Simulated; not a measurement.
BaTiO$_{3}$ (cubic perovskite), relaxed and computed with several functionals (plane waves, PAW).

```tsv
functional	a (Å)	gap (eV)	B₀ by P(V) fit (GPa)
HSE06	(withheld)	(withheld)	(withheld)
r²SCAN	3.994	2.18	181
PBE	4.019	1.79	163
LDA	3.935	1.83	195
```

Task: What belongs in the gaps?

Result: 
- HSE06, a (Å): 3.977
- HSE06, gap (eV): 3.26
- HSE06, B₀ by P(V) fit (GPa): 186

Not the usual ambient phase: BaTiO3, cubic perovskite. Unstable at this level: BaTiO3, cubic perovskite with r²SCAN; BaTiO3, cubic perovskite with LDA. All cells were relaxed under the symmetry of their starts (and spin orders); stability against distortions was not tested throughout. Named crystals with no word on spin ran without spin polarisation. Scalar-relativistic: spin–orbit coupling is off unless named, which matters more the heavier the elements.

Potentials: the earlier of the program's two PAW sets. The files were generated under PBE; for other functionals the program regenerates the frozen cores, and for LDA and PBEsol the local potential too.

The program is a plane-wave DFT code.
